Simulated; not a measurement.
Data:

Starting cell, FeCo (CsCl type):

```xyz
2
Lattice="2.8451 0.0000 0.0000 0.0000 2.8451 0.0000 0.0000 0.0000 2.8451" Properties=species:S:1:pos:R:3 pbc="T T T"
Fe     0.0000     0.0000     0.0000
Co     1.4225     1.4225     1.4225
```

Scan: atom 1 (Fe, nearest neighbour Co at 2.464 Å; its periodic images, 2.8 Å or more away, move with it) is displaced towards the nearest neighbour, direction (-0.577, -0.577, 0.577) in Cartesian axes, by s. The other atoms stay.

The numbers are results of PBE (plane waves to 420 eV, PAW, scalar-relativistic), not measurements. k mesh 13×13×13 (Γ-centred), Fermi-Dirac smearing 0.05 eV. E stands for the smeared free energy. Left out: 4 of 11 points, with atoms too close for the PAW data. With partly filled bands, energies and forces of such displacements shift with the k mesh and the smearing. FeCo was relaxed with its symmetry unable to fall. Relaxed FeCo ends ferromagnetic. The magnetic order is the one the run started from; other orders were not tried. The zero of ΔE is the undisplaced structure.

The scan covers s from -0.444 to 0.444 Å in 7 points.

**Question.** Is the energy the same for equal positive and negative displacements?

**Answer.** Even: the same for both signs. With its periodic images moving along, the atom's site symmetry in this cell is m-3m.

**Question.** What is the energy change at s = 0.444 Å?

**Answer.** 807 meV/cell.

**Question.** What force acts on the atom along the line at s = -0.444 Å?

**Answer.** 4.55 eV/Å.

**Question.** What is the force constant k = d²E/ds² of this move at s = 0?

**Answer.** 6.33 eV/Å².

**Question.** With two atoms in the cell this is the zone-centre optical mode. What wavenumber follows?

**Answer.** 245 cm⁻¹.

(A displaced cell: forces are minus the slopes of the energy, force constants its curvatures, and phonons follow from these.)
